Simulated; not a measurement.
Input

```yaml
crystal:
  lattice:
    - [14.0, 0.0, 0.0]
    - [0.0, 14.4, 0.0]
    - [0.0, 0.0, 14.8]
  atoms:
    - { symbol: Cm, position: [0.5, 0.5, 0.5], spin: 6.0 }
  symmetry: { detect: false, time_reversal: true }
hamiltonian:
  xc: pbesol
  pseudopotentials:
    kind: paw
    paw:
      Cm: "pseudopotentials/Cm.paw"
basis:
  ecutwfc: 420
  fft_grid_basis: typed
kpoints:
  mp_grid: { grid: [1, 1, 1], shift: [0, 0, 0] }
magnetization:
  spin_polarized: true
scf:
  occupations: { method: fermi_dirac, width: 0.01 }
```

Terminal output

```
Warning: the record states the generating functional pbe (its physics header spells it `PBE`), which answers neither for hamiltonian.xc's functional nor for the pbesol family's — results may be inconsistent (PPs are generated against a specific XC)
Warning: where an SCF of this run starts from atoms to list the orders of its open shells, Cm (site 0, from 0) starts with 6.90 μB on its 5f shell, in the place of the 6.00 μB that the deck gives it: an open f shell starts with all that it can hold by Hund's first rule. To start from spheres of the given moment, type scf.initial_density.shell_occupations: []
Engine: dft, x86_64-unknown-linux-gnu
Pseudopotentials: kind: paw
Pseudopotential: Cm, paw, valence charge 18, recommended cutoff 420 eV (normal) 
Functional definition: PBEsol
  exchange = pbesol_x
  correlation = pbesol_c
Crystal: 1 atoms, lattice volume = 2983.680 Å³
Basis set: ecut = 420 eV, 58327 PW (Γ)
Bands: 16, of which v1, the nominal top of the filled ones, is band 9 counted from 1 (8 counted from 0)
Symmetry: 1 space group operations
k-points: 1
Non-local potential: Cm, projectors of the file, l = 0: 3, l = 1: 2, l = 2: 2, l = 3: 3
PAW form: soft (Blöchl's): semilocal exchange-correlation on the pseudo side does not see the compensation charge
PAW frozen core: Cm, regenerated for the run's functional, and the local potential with it (the file was generated under x = pbe(κ = 0.804, μ = 0.2195149727645171), c = pbe(β = 0.06672455060314922))
PAW one-centre angular grid: Cm, 590 points (default); XC on 64 Gauss nodes
Initial density: superposition of atomic densities (neutral atoms: chi_scale 0, normalization atom)
Starting moments: Σ|m| = 6 μB on 1 of 1 site
Initial wavefunctions: pseudopotential atomic-orbital guess
Functional: x = pbesol(κ = 0.804, μ = 0.12345679012345678), c = pbesol(β = 0.046)
iter 1 solved again at ethr=2.21e-3 eV; its pass at ethr=3.10e-3 eV (dr2=3.98e-1 eV) is discarded
SCF iter   1: F=—  HF=-15989.203294 eV  |F-HF|=—  |Δ(HF+E_count)|=         —  Δρ=1.99e-3 (↑1.99e-3 ↓1.88e-3)  dr2=3.99e-1  dr2_m=1.70e-2  M=7.399 μB ∫|m|=7.399 μB  β_m=0.30  ethr=2.21e-3  ⟨swp⟩=1.0  Hψ=381  notcnv=0
Mixer restart at iter 1: flushing history
automatic band count: the SCF goes on with 20 bands, as 16 were too few: the levels above may hold too much charge
spin=Collinear: Resta preconditioning applied to the charge; magnetization (m = ρ↑ − ρ↓) channel mixes plain (no charge-response kernel on spin).
SCF iter   2: F=—  HF=-15989.350764 eV  |F-HF|=—  |Δ(HF+E_count)|=   1.47e-1  Δρ=1.25e-3 (↑5.75e-4 ↓1.25e-3)  dr2=5.75e-2  dr2_m=1.27e-2  M=7.376 μB ∫|m|=7.376 μB  β_m=0.39  ethr=2.21e-3  ⟨swp⟩=3.5  Hψ=83  notcnv=0
SCF iter   3: F=—  HF=-15989.511563 eV  |F-HF|=—  |Δ(HF+E_count)|=   1.61e-1  Δρ=1.09e-3 (↑4.06e-4 ↓1.09e-3)  dr2=1.43e-2  dr2_m=1.46e-2  M=7.264 μB ∫|m|=7.264 μB  β_m=0.70  ethr=3.19e-4  ⟨swp⟩=3.5  Hψ=97  notcnv=0
SCF iter   4: F=—  HF=-15989.613989 eV  |F-HF|=—  |Δ(HF+E_count)|=   1.02e-1  Δρ=1.18e-3 (↑5.78e-4 ↓1.18e-3)  dr2=2.63e-2  dr2_m=1.68e-2  M=7.120 μB ∫|m|=7.125 μB  β_m=0.78  ethr=7.96e-5  ⟨swp⟩=3.0  Hψ=83  notcnv=0
...
SCF iter  15: F=—  HF=-15990.016171 eV  |F-HF|=—  |Δ(HF+E_count)|=   1.97e-4  Δρ=7.67e-5 (↑7.67e-5 ↓1.48e-5)  dr2=2.27e-4  dr2_m=4.73e-5  M=6.099 μB ∫|m|=6.159 μB  β_m=0.68  ethr=3.40e-6  ⟨swp⟩=2.5  Hψ=65  notcnv=0  defer=1
SCF iter  16: F=—  HF=-15990.016410 eV  |F-HF|=—  |Δ(HF+E_count)|=   2.40e-4  Δρ=3.02e-5 (↑3.02e-5 ↓1.95e-5)  dr2=8.02e-5  dr2_m=8.21e-6  M=6.094 μB ∫|m|=6.152 μB  β_m=0.60  ethr=1.26e-6  ⟨swp⟩=2.0  Hψ=78  notcnv=0  defer=1
SCF iter  17: F=—  HF=-15990.016409 eV  |F-HF|=—  |Δ(HF+E_count)|=   1.03e-6  Δρ=1.55e-5 (↑1.55e-5 ↓1.33e-5)  dr2=9.48e-6  dr2_m=3.70e-6  M=6.096 μB ∫|m|=6.154 μB  β_m=0.72  ethr=4.46e-7  ⟨swp⟩=2.0  Hψ=62  notcnv=0  defer=1
SCF iter  18: F=—  HF=-15990.016491 eV  |F-HF|=—  |Δ(HF+E_count)|=   8.17e-5  Δρ=9.02e-6 (↑9.02e-6 ↓2.69e-6)  dr2=2.59e-6  dr2_m=8.05e-7  M=6.088 μB ∫|m|=6.145 μB  β_m=0.86  ethr=5.27e-8  ⟨swp⟩=3.0  Hψ=84  notcnv=0  defer=1
SCF iter  19: F=—  HF=-15990.016507 eV  |F-HF|=—  |Δ(HF+E_count)|=   1.55e-5  Δρ=5.99e-6 (↑5.99e-6 ↓1.51e-6)  dr2=1.70e-6  dr2_m=2.55e-7  M=6.084 μB ∫|m|=6.141 μB  β_m=0.85  ethr=1.44e-8  ⟨swp⟩=3.0  Hψ=71  notcnv=0  defer=1
SCF iter  20: F=—  HF=-15990.016508 eV  |F-HF|=—  |Δ(HF+E_count)|=   1.18e-6  Δρ=4.50e-6 (↑4.50e-6 ↓9.83e-7)  dr2=9.77e-7  dr2_m=1.41e-7  M=6.084 μB ∫|m|=6.141 μB  β_m=0.93  ethr=9.45e-9  ⟨swp⟩=3.0  Hψ=60  notcnv=0  defer=1
SCF iter  21: F=—  HF=-15990.016509 eV  |F-HF|=—  |Δ(HF+E_count)|=   9.25e-7  Δρ=3.52e-6 (↑3.52e-6 ↓9.86e-7)  dr2=6.93e-7  dr2_m=8.38e-8  M=6.084 μB ∫|m|=6.141 μB  β_m=0.82  ethr=5.43e-9  ⟨swp⟩=3.0  Hψ=71  notcnv=0  defer=1
SCF iter  22: F=—  HF=-15990.016510 eV  |F-HF|=—  |Δ(HF+E_count)|=   9.21e-7  Δρ=2.11e-6 (↑2.11e-6 ↓4.90e-7)  dr2=2.03e-7  dr2_m=3.21e-8  M=6.084 μB ∫|m|=6.141 μB  β_m=0.91  ethr=3.85e-9  ⟨swp⟩=2.0  Hψ=59  notcnv=0  defer=1
SCF iter  23: F=—  HF=-15990.016510 eV  |F-HF|=—  |Δ(HF+E_count)|=   4.86e-7  Δρ=2.80e-7 (↑2.80e-7 ↓2.66e-7)  dr2=5.00e-9  dr2_m=1.14e-9  M=6.084 μB ∫|m|=6.141 μB  β_m=0.95  ethr=1.13e-9  ⟨swp⟩=3.0  Hψ=62  notcnv=0  defer=1
SCF iter  24: F=-15990.016510 eV  HF=-15990.016510 eV  |F-HF|=1.64e-8  |Δ(HF+E_count)|=  1.87e-10  Δρ=1.00e-6 (↑3.50e-7 ↓1.00e-6)  dr2=2.96e-8  dr2_m=8.73e-9  M=6.084 μB ∫|m|=6.141 μB  ethr=2.78e-11  ⟨swp⟩=1.0  Hψ=121  notcnv=0
SCF 1 converged in 24 iterations: F = -15990.016510 eV  dr2 = 2.96e-8
iteration 24: the least curvature of the free energy that was read at this close is 0.000 (0.042 in the run's own bands): near zero (its residual is 0.004), and the free energy falls along no way that was tried (none was if the reading's last walks met no value under 0.05)
SCF converged after 24 iterations
Magnetization: 6.0837 μB (12.0419 up, 5.9581 down)
Absolute magnetization: 6.1409 μB (∫|ρ↑−ρ↓|)
Spin contamination: 0.0098 ħ² per cell (⟨S²⟩ above its minimum at these occupations)
Per-site moments (μB) at R_I (Å): [(6.083857752900912, 5.775)]
Free energy (F): -15990.016510 eV
Harris-Foulkes:  -15990.016510 eV  (|F-HF|=1.64e-8)
Internal energy: -15990.012742 eV  (E = F + TS)
E sigma→0 (E₀):  -15990.014626 eV
Entropy (-TS):   -0.003768 eV (-3.768 meV/atom)
Fermi energy:    -1.291759 eV
--- Per-component energies (eV) ---
  E_band       = -280.002934
  E_kinetic    = 346.003035
  E_local      = -4860.866586  (includes V_loc(G=0)·N_el)
  E_nonlocal   = 826.336309
  E_hartree    = 2051.489531
  E_xc         = -161.586591
  E_vxc        = -174.616918  (∫ρ·V_xc dr)
  E_paw        = -13732.251562  (= ΣΔE_a)
  E_vpaw       = -519.825971  (= ΣTr[D̂ρ^β])
  E_aug_tail   = 0.000001  (compensation charges beyond the density's cutoff)
  E_ewald      = -459.388518
  E_core_change = 0.251639  (= ΣΔE_core)
  E_smearing   = -0.003768  (= −TS)
  E_closure    = 0.000000  (closes the sum)
  Σ components = -15990.016510   (vs F -15990.016510, Δ=0.00e0)
--- Band table (eV) ---
  k-point 0 ↑: bands = ["-53.5789", "-24.1239", "-24.1235", "-24.1228", "-4.3774", "-4.3771", "-4.3767", "-4.2951", "-4.2951", "-4.2950", "-3.8936", "-3.6234", "-1.2545", "-1.2520", "-1.1125", "-1.1117", "-1.1111", "-0.7145", "-0.7116", "-0.7082"]
  k-point 0 ↓: bands = ["-50.3648", "-21.7699", "-21.7688", "-21.7670", "-3.5297", "-1.3231", "-1.0941", "-1.0935", "-1.0925", "-0.8593", "-0.8590", "-0.8588", "-0.6336", "-0.6287", "-0.6224", "-0.5801", "-0.5787", "-0.5779", "-0.5254", "-0.5242"]
```

Open f shells have many self-consistent states, so the state found may not be the lowest.

The run behind this took 42 s of wall time on 2 threads (processor not recorded). The program was a development build.
